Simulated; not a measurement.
The relaxed structure here is a generated cell of Ag: the first start was made by placing the elements on the sites of a structure type, and the end was not matched to a known phase here, so it may be hypothetical. Known forms of Ag include space group No. 225.

A relaxed structure of Ag. All values below come from PBEsol (plane waves to 420 eV, PAW, scalar-relativistic).

```
CELL_PARAMETERS angstrom
     -2.59913     2.59913     1.36184
      2.59913    -2.59913     1.36184
      2.59913     2.59913    -1.36184
ATOMIC_POSITIONS crystal
  Ag 0.75000 0.25000 0.50000
  Ag 0.00000 0.00000 0.00000
```

**Question.** Determine the symmetry and give the standard cell with its independent sites.

**Answer.** Space group I4₁/amd, origin choice 1 (No. 141); a = b = 5.198 Å, c = 2.724 Å, α = β = γ = 90.00°

| atom | site | symmetry | x | y | z |
|---|---|---|---|---|---|
| Ag | 4a | -4m2 | 0.0000 | 0.0000 | 0.0000 |

This is the AFLOW prototype A_tI4_141_a (A5, as in Sn).

**Question.** Give the shortest distances between elements (the closest pairs, up to four, under 3.6 Å).

**Answer.** Ag–Ag 2.69 Å.

The volume per atom is 18.40 Å³, the density is 9.73 g/cm³ and the band gap is no gap (metallic). The density of states at the Fermi level is about 0.27 states/eV/atom (0.05 eV Fermi–Dirac broadening, 19×19×19 k-mesh).

No spin polarisation in the result.

The run could not lower the symmetry of its start; a shaken copy of this end point relaxes with PBEsol to I4/mmm (No. 139) at a tolerance of 0.01 Å, Fm-3m (No. 225) at 0.1 Å, 0.29 eV/atom lower.
